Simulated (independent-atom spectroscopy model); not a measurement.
## Ion backscattering of CeHo₃S₆

Material: CeHo₃S₆, density 5.855 g/cm³ (from a DFT-relaxed cell). Calculated for a thin film: kinematic factor at the mean atomic weight, Rutherford cross section in the laboratory frame with L'Ecuyer screening, area = atoms × cross section. Energy loss, isotope splitting and nuclear resonances are left out, resolution is ideal, and atoms about as light as the ion give no peak.

Input settings:

```yaml
task: "rbs"
elements: ["Ce", "Ho", "S"]
counts: [1, 3, 6]
density: 5.855   # g/cm^3
ion: "He"
ion_energy: 2.3   # MeV
scattering_angle: 165   # deg
```

Conditions: 2.3 MeV ⁴He ions, scattering angle 165°.

```csv
energy (keV),assignment,relative intensity,kinematic factor,cross section (b/sr)
1404,S,11.2,0.6105,0.251
2056,Ce,25.0,0.8937,3.37
2091,Ho,100.0,0.9090,4.49
```

Q: How do the shares of the listed intensity compare with the atomic fractions?

A: Ho: 73.4 % of the intensity, 30.0 % of the atoms; Ce: 18.4 % of the intensity, 10.0 % of the atoms; S: 8.2 % of the intensity, 60.0 % of the atoms. The Rutherford cross section grows roughly as Z².
